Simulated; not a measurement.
**NaTaGeO5: which input changes reach the field gradients?**

Cell: a measured structure from the Crystallography Open Database (COD), taken as it stands.

Space group P2_1/c (No. 14); a = 6.8380, b = 8.9300, c = 7.4140 Å, β = 114.80°.

```csv
site,Wyckoff,site symmetry,x,y,z
Na,4e,1,0.2483,0.9221,0.2424
Ta,4e,1,0.7482,0.7521,0.5040
Ge,4e,1,0.2493,0.5673,0.2494
O13,4e,1,0.2506,0.1831,0.2488
O17,4e,1,0.4439,0.6889,0.4112
O21,4e,1,0.9472,0.1871,0.4133
O25,4e,1,0.3504,0.4554,0.1137
O29,4e,1,0.8477,0.9547,0.1121
```

One atom of each set is listed.

Reference run. Level of theory: DFT, PBE, plane waves and PAW, scalar-relativistic, 420 eV cutoff, Γ-centred 4×3×3 k-points, Fermi–Dirac smearing 0.02 eV.

It gives V_zz (10²¹ V/m²) Ta -19.58 (η 0.59), O29 9.16 (η 0.12), Ge -1.88 (η 0.76), among others. Each of these runs changes the input as listed (caps on SCF iterations aside):

A. scf.convergence.dr2_threshold: not typed → 1e-05; scf.algorithm: not typed → direct_min; kpoints.mp_grid.grid: [4, 3, 3] → [1, 1, 1]
B. total_charge: not typed → 1

(1) How does each run end, and how far do the gradients move?

## Answers

(1) 

```json
{"run": "A", "Ta V_zz (η)": "-28.0 (0.39)", "O29 V_zz (η)": "9.24 (0.09)", "Ge V_zz (η)": "-1.42 (0.45)", "largest change of a gradient tensor, all atoms": "8.50", "note": "converged; mesh coarser than the reference's"}
{"run": "B", "Ta V_zz (η)": "-18.99 (0.57)", "O29 V_zz (η)": "8.98 (0.16)", "Ge V_zz (η)": "-1.88 (0.85)", "largest change of a gradient tensor, all atoms": "1.51", "note": "converged; cell charge +1 on a uniform background; no gap left; odd number of electrons without spin polarisation"}
```

Run A moves them most, on Ta (V_zz from -19.58 to -28.0); against its own size the tensor moves most on O13 among sites above 0.3 (by 1.85, V_zz from -0.84 to -1.20).

Run A changes scf.convergence.dr2_threshold, kpoints.mp_grid.grid together, so the table can't tell their shares apart.

On the reference run: At this cell the PBE pressure is 5 GPa, so with PBE the cell would grow if it were relaxed. The largest force is 0.4 eV/Å, so the atoms aren't at the calculated equilibrium and relaxing them would move these values. Without spin–orbit coupling the gradients at and beside Ta can be off by some per cent, at some sites by more. With these PAW files V_zz is typically within 2 to 3 % of all-electron values, but misses above 10 % occur on Ta.

Timing: 3 timed runs behind this (inputs of 32 atoms) needed 23 s to 2.6 min of wall time each, on one thread of Arm Neoverse V1. Launch command: `dft run input.yaml --threads 1 --pin off --max-ram 3072MiB --backend cpu --events-out ev --progress --plain --runs-dir out`. The hosts were shared, and the program was a development build.
